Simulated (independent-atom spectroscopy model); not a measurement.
Calculated: specular X-ray reflectivity by Parratt recursion with Névot-Croce roughness and Henke factors; no beam divergence or background; θ is the grazing angle of incidence, not 2θ. Photon energy 10000 eV (λ = 1.2398 Å).

Question: A film of La lies on GaAs (density 5.32 g/cm³, roughness 0.25 nm). What thickness, density and surface roughness give this curve?

(θ (°), log₁₀ R): (0.080, -0.04), (0.110, -0.05), (0.140, -0.07), (0.170, -0.10), (0.200, -0.14), (0.230, -0.25), (0.260, -0.59), (0.290, -1.07), (0.320, -1.39), (0.350, -1.53), (0.380, -1.79), (0.410, -2.08), (0.440, -2.19), (0.470, -2.26), (0.500, -2.44), (0.530, -2.70), (0.560, -2.83), (0.590, -2.84), (0.620, -2.93), (0.650, -3.15), (0.680, -3.38), (0.710, -3.41), (0.740, -3.39), (0.770, -3.51), (0.800, -3.76), (0.830, -3.96), (0.860, -3.92), (0.890, -3.90), (0.920, -4.04), (0.950, -4.34), (0.980, -4.53), (1.010, -4.42), (1.040, -4.38), (1.070, -4.55), (1.100, -4.92), (1.130, -5.10), (1.160, -4.90), (1.190, -4.85), (1.220, -5.04), (1.250, -5.52)

Answer: The curve was made with thickness 23.4 nm, density 5.48 g/cm³ and roughness 0.79 nm. In a fit the fringe spacing fixes the thickness, the fringe contrast, and the critical angle where the film's is the higher one, the density, and the decay at high angle the roughness. Three successive clear minima on this grid, from 0.83° to 1.13°, give λ/(2Δsin θ) ≈ 24 nm without a refraction correction.
